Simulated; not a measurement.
Relaxed-ion elastic tensor of LaBi (rock salt, space group No. 225) in GPa (Voigt order), the unnamed program at the PBE level (PAW); density 7.82 g/cm³, 36.94 Å³ per atom.

```json
[
 {"": "1", "1": "115", "2": "13.6", "3": "13.6", "4": "0.0", "5": "0.0", "6": "0.0"},
 {"": "2", "1": "13.6", "2": "115", "3": "13.6", "4": "0.0", "5": "0.0", "6": "0.0"},
 {"": "3", "1": "13.6", "2": "13.6", "3": "115", "4": "0.0", "5": "0.0", "6": "0.0"},
 {"": "4", "1": "0.0", "2": "0.0", "3": "0.0", "4": "15.9", "5": "0.0", "6": "0.0"},
 {"": "5", "1": "0.0", "2": "0.0", "3": "0.0", "4": "0.0", "5": "15.9", "6": "0.0"},
 {"": "6", "1": "0.0", "2": "0.0", "3": "0.0", "4": "0.0", "5": "0.0", "6": "15.9"}
]
```

**Question.** Is the crystal mechanically stable?

**Answer.** Yes: the smallest eigenvalue of C is 15.9 GPa.

**Question.** Work out the Voigt, Reuss and Hill averages.

**Answer.** K_V = 47.3, K_R = 47.3, K_H = 47.3; G_V = 29.7, G_R = 21.9, G_H = 25.8 GPa.

**Question.** Give Young's modulus, Poisson's ratio, Pugh's ratio and the universal anisotropy index.

**Answer.** E = 9KG/(3K + G) = 65.5 GPa; ν = 0.27; K/G = 1.83 (near the Pugh limit of 1.75, no verdict); A_U = 5G_V/G_R + K_V/K_R − 6 = 1.80.

**Question.** Estimate the sound speeds and the Debye temperature.

**Answer.** v_l = √((K + 4G/3)/ρ) = 3230 m/s, v_t = √(G/ρ) = 1820 m/s, mean 2020 m/s; Θ = (h/k)(3n/4πV)^(1/3) v_m = 181 K.

**Question.** Give the Zener ratio and Young's modulus along [100], [110] and [111].

**Answer.** A = 2C44/(C11 − C12) = 0.31; 1/E = S11 − 2(S11 − S12 − S44/2)Γ with Γ = 0, 1/4, 1/3 gives 112, 50.6, 42.8 GPa.

**Question.** Solve the Christoffel equation for the three sound speeds along [100], [110], [111].

**Answer.** Eigenvalues of C_ijkl n_j n_l equal ρv². In km/s, slowest first: [100] 1.42, 1.42, 3.83; [110] 1.42, 2.54, 3.20; [111] 2.23, 2.23, 2.96.

Space group Fm-3m (rock salt). The workflow started from a Materials Project entry (that database holds measured and hypothetical structures alike); the Crystallography Open Database files this formula in space group No. 225, but the cells were not matched. Whether it is the stable phase at ambient conditions was not checked. Symmetry was held in the PBE relaxation; phonons on a q-mesh show no instability. As this level gives no gap, shear constants depend on the k-mesh and smearing (Fermi–Dirac, 0.1 eV here). Scalar-relativistic: spin–orbit coupling is off unless named, which matters more the heavier the elements.

Potentials: the later of the program's two PAW sets.
